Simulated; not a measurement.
**Settings compared: Sn$_{4}$Ir$_{3}$**

The command:

```bash
dft run input.yaml --threads 1 --pin off --max-ram 2560MiB --backend cpu --events-out ev --progress --plain --runs-dir out
```

Input:

```yaml
crystal:
  lattice:
    - [0.0, 4.220943, 0.0]
    - [6.349089, -2.110472, 0.0]
    - [1.404326, 0.0, -5.241008]
  atoms:
    - { symbol: Sn, position: [0.1718, 0.3436, 0.1877] }
    - { symbol: Sn, position: [0.8282, 0.6564, 0.8123] }
    - { symbol: Ir, position: [0.0, 0.0, 0.0] }
    - { symbol: Sn, position: [0.4286, 0.8572, 0.3136] }
    - { symbol: Sn, position: [0.5714, 0.1428, 0.6864] }
    - { symbol: Ir, position: [0.2147, 0.4294, 0.6631] }
    - { symbol: Ir, position: [0.7853, 0.5706, 0.3369] }
  symmetry: { tolerance: 0.0003 }
kpoints:
  mp_grid: { grid: [5, 5, 4], shift: [0, 0, 0] }
magnetization:
  spin_polarized: false
scf:
  occupations: { method: fermi_dirac, width: 0.0347 }
hamiltonian:
  pseudopotentials: { kind: paw }
  xc: pbe
basis:
  ecutwfc: 420
output:
  forces: true
  stress: true
  eigenvalues: true
```

Origin of the cell: a known structure type with other elements, at an estimated volume, so it need not be a known compound.

Output of this run (shortened):

```
Pseudopotentials: kind: paw
Pseudopotential: Sn, paw, valence charge 14, recommended cutoff 420 eV (normal), Sn.paw
Pseudopotential: Ir, paw, valence charge 17, recommended cutoff 420 eV (normal), Ir.paw
Functional definition: PBE
  exchange = pbe_x(kappa = kappa, mu = beta*pi^2/3)
  correlation = pbe_c(beta = beta)
Crystal: 7 atoms, lattice volume = 140.455 Å³
Basis set: ecut = 420 eV, 2717 PW (Γ), exchange–correlation on 60×90×80 points (8 copies of the dense FFT grid, shifted against one another)
Bands: 65, of which v1, the nominal top of the filled ones, is band 54 counted from 1 (53 counted from 0)
Symmetry: 4 space group operations
Space group: C2/m (ITA 12), of the structure as read, at distance tolerance 1.6e-3 Å
k-points: 33 of 100
[… 4 lines left out …]
Initial density: superposition of atomic densities (neutral atoms: chi_scale 0, normalization atom), corrected by the library's trained network
Functional: x = pbe(κ = 0.804, μ = 0.219515), c = pbe(β = 0.066725)
SCF iter   1: F=—  HF=-59903.790171 eV  Δρ=5.32e-3  dr2=4.00e-2  defer=28
SCF iter   2: F=—  HF=-59903.788418 eV  Δρ=2.96e-3  dr2=1.31e-2  defer=109
SCF iter   3: F=—  HF=-59903.787770 eV  Δρ=3.99e-4  dr2=4.23e-4  defer=109
SCF iter   4: F=—  HF=-59903.787721 eV  Δρ=1.36e-4  dr2=5.43e-5  defer=109
SCF iter   5: F=—  HF=-59903.787717 eV  Δρ=5.84e-5  dr2=1.06e-5  defer=109
SCF iter   6: F=—  HF=-59903.787717 eV  Δρ=2.10e-5  dr2=1.36e-6  defer=109
SCF iter   7: F=—  HF=-59903.787717 eV  Δρ=6.60e-6  dr2=1.46e-7  defer=109
SCF iter   8: F=-59903.787717 eV  HF=-59903.787717 eV  Δρ=1.90e-6  dr2=1.31e-8
SCF 1 converged in 8 iterations: F = -59903.787717 eV  dr2 = 1.31e-8
SCF converged after 8 iterations
Free energy (F): -59903.787717 eV
Harris-Foulkes:  -59903.787717 eV  (|F-HF|=7.34e-9)
Internal energy: -59903.764597 eV  (E = F + TS)
E sigma→0 (E₀):  -59903.776157 eV
Entropy (-TS):   -0.023120 eV (-3.303 meV/atom)
Fermi energy:    15.978491 eV
--- Per-component energies (eV) ---
  E_band       = -733.451203
  E_kinetic    = 2630.575266
  E_local      = -7998.171688  (includes V_loc(G=0)·N_el)
  E_nonlocal   = 94.641638
  E_hartree    = 3982.185405
  E_xc         = -2334.478416
  E_vxc        = -1286.163120  (∫ρ·V_xc dr)
  E_paw        = -44229.736044  (= ΣΔE_a)
  E_vpaw       = -2138.706458  (= ΣTr[D̂ρ^β])
  E_aug_tail   = 0.000174  (compensation charges beyond the density's cutoff)
  E_ewald      = -12048.780932
  E_smearing   = -0.023120  (= −TS)
  Σ components = -59903.787717   (vs F -59903.787717, Δ=0.00e0)
--- Forces (eV/Å), atoms counted from 1 ---
  atom   1  Sn     0.262084    -0.000000     0.175393
  atom   2  Sn    -0.262084     0.000000    -0.175393
  atom   3  Ir     0.000000    -0.000000     0.000000
  atom   4  Sn     0.474485    -0.000000    -0.151514
  atom   5  Sn    -0.474485     0.000000     0.151514
  atom   6  Ir     0.411204    -0.000000    -0.849973
  atom   7  Ir    -0.411204     0.000000     0.849973
  max |Σ_I F_I| component: 0.00e0 eV/Å
--- Stress (GPa, compression-positive) ---
        1.827766       0.000000       1.542212
        0.000000       4.504490      -0.000000
        1.542213      -0.000000       6.326618
  P = ⅓ Tr σ = 4.2196 GPa (42.196 kbar)
```

The same input was run again with these changes:

1. `accuracy` default → high; `hamiltonian.hubbard` default → { sites: [{ species: Ir, l: d, u_eff: 6.0 }], double_counting: amf }
2. `scf.eigensolver.kind` default → davidson; `basis.precision` default → f64
3. `magnetization` { spin_polarized: false } → { spin_polarized: true } (starts: ferro); `scf.lower_state_search` default → "off"; `basis.ecutwfc` 420 → "800 eV"; typed moments: Sn1 3, Sn2 3, Ir3 1, Sn4 3, Sn5 2, Ir6 3, Ir7 3
4. `basis.ecutwfc` 420 → "120 eV"; `scf.max_iter` default → 50

```tsv
run	end	SCF iterations	P (GPa)	max force component (eV/Å)	gap on mesh (eV)	moment (μB)	ΔE(σ→0) (meV/atom)
base	converged	8	4.22	0.850	none	–	0
1	converged	16	4.89	0.666	none	–	–
2	converged	8	4.22	0.850	none	–	0.00
3	converged	18	4.18	0.850	none	0.00	-2.43
4	converged	12	33.26	6.403	none	–	116384.57
```

Energies are compared only where functional, datasets, charge and starting cell are the same.

Not properties of the system: run 4 (a cutoff far too low).

Caveats of the base run: no moments, though an odd count or open d shells may carry them; no spin-orbit coupling, though heavy elements are present; the k mesh is coarse if the cell is a metal.

Run 3: a starting moment was lost.
Run 4: the cutoff lies below the datasets' advice.

The base run took 20 s of wall time on 1 CPU thread(s) of a shared host, from the program's own first density.
